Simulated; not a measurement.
SiO2:
Space group P3₂21 (No. 154); a = 4.9483 Å, b = 4.9483 Å, c = 5.4413 Å, α = 90.00°, β = 90.00°, γ = 120.00°

| atom | site | symmetry | x | y | z |
|---|---|---|---|---|---|
| Si | 3a | .2. | 0.5297 | 0.5297 | 0.0000 |
| O | 6c | 1 | 0.2671 | 0.4125 | 0.2146 |

Relaxed at zero pressure with plane-wave PAW PBEsol.

Problem. The volume is lowered by 3 % and shape and atoms relax at that volume. What pressure results, and how do the axes share the change?

Solution. 1.1 GPa; a -1.1 %, b -1.1 %, c -0.8 %; the energy rises by 1 meV/atom.

Problem. The gap sampled on the k-mesh is 5.73 eV before. And after?

Solution. 5.81 eV.

Problem. Give the new structure.

Solution. 
Space group P3₂21 (No. 154); a = b = 4.8938 Å, c = 5.3962 Å, α = β = 90.00°, γ = 120.00°

```
atom  site  symmetry       x       y       z
----  ----  --------  ------  ------  ------
Si      3a       .2.  0.5347  0.5347  0.0000
O       6c         1  0.2756  0.4101  0.2214
```

The phase is kept; no other phase was compared at this pressure.

Space group P3_221. The cell was relaxed with PBEsol under the symmetry of its start.

Potentials: the earlier of the program's two PAW sets. The files were generated under PBE; for other functionals the program regenerates the frozen cores, and for LDA and PBEsol the local potential too.
